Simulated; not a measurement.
Band gap from LDA minus that from PBEsol (eV), each on its own relaxed cell (plane waves, PAW; no spin–orbit coupling, no Hubbard U), by class (classes overlap):

```
class                                  phases   mean  median  mean absolute  10th percentile  90th percentile  share above zero (%)
-------------------------------------  ------  -----  ------  -------------  ---------------  ---------------  --------------------
oxides of main-group metals                16   0.15    0.11           0.20            -0.08             0.41                    69
transition-metal oxides                    20  -0.04   -0.02           0.04            -0.07             0.02                    25
halides                                    39   0.01    0.00           0.14            -0.23             0.22                    51
sulfides, selenides and tellurides         37  -0.05   -0.04           0.07            -0.13             0.04                    24
nitrides                                   21   0.07    0.04           0.13            -0.08             0.27                    57
crystals with elements from indium on      64  -0.06   -0.04           0.09            -0.20             0.03                    22
all crystals                              158   0.00   -0.01           0.10            -0.15             0.24                    41
```

Some cases that may be named, with their rank among the 158 from the lowest: FeBiO3, P4mm (Fe on 1a, Bi on 1b, O on 1a, O on 2c) -0.41 eV (rank 1); Ag2S, Cmcm (Ag on 4c, Ag on 4b, S on 4c) -0.34 eV (rank 3); Mg4Te3S, Pmm2 (Pearson symbol oP8) -0.02 eV (rank 79); Mg2TeS, R3m (Mg on 3a, Mg on 3a, Te on 3a, S on 3a) -0.01 eV (rank 81); MgO, rock salt 0.42 eV (rank 156); SiO2, rutile 0.46 eV (rank 157).

The phases are those computed here (of each formula those with measured values and the lowest at some level), not a balanced benchmark, and neither functional is the truth. Pairs that end in unlike spin orders or unlike minima (c/a over 6 % apart, 30 % for weakly bound crystals), magnets with 4f shells, solids of gases and phases set aside for tests are left out.

1 of the phases carry moments, in the orders computed and without U. 1 hold 4f electrons in the valence, where a lower state may exist.

Spin orders computed, not proven ground states: FeBiO3, P4mm (Fe on 1a, Bi on 1b, O on 1a, O on 2c) with LDA antiferromagnetic; FeBiO3, P4mm (Fe on 1a, Bi on 1b, O on 1a, O on 2c) with PBEsol antiferromagnetic. Not the usual ambient phase: FeBiO3, P4mm (Fe on 1a, Bi on 1b, O on 1a, O on 2c); SiO2, rutile. Standing as an ambient phase not checked: Ag2S, Cmcm (Ag on 4c, Ag on 4b, S on 4c); Ag2S, Cmcm (Ag on 4b, Ag on 4c, S on 4c); Mg4Te3S, Pmm2 (Pearson symbol oP8); Mg2TeS, R3m (Mg on 3a, Mg on 3a, Te on 3a, S on 3a). No dispersion correction is applied. All cells were relaxed under the symmetry of their starts (and spin orders); stability against distortions was not tested throughout. Cells of antiferromagnets are given as chemical subcells. Named crystals with no word on spin ran without spin polarisation. No Hubbard U is applied. Spin–orbit coupling is left out wherever it is not named.

Potentials: the later of the program's two PAW sets.

The program is a plane-wave DFT code.
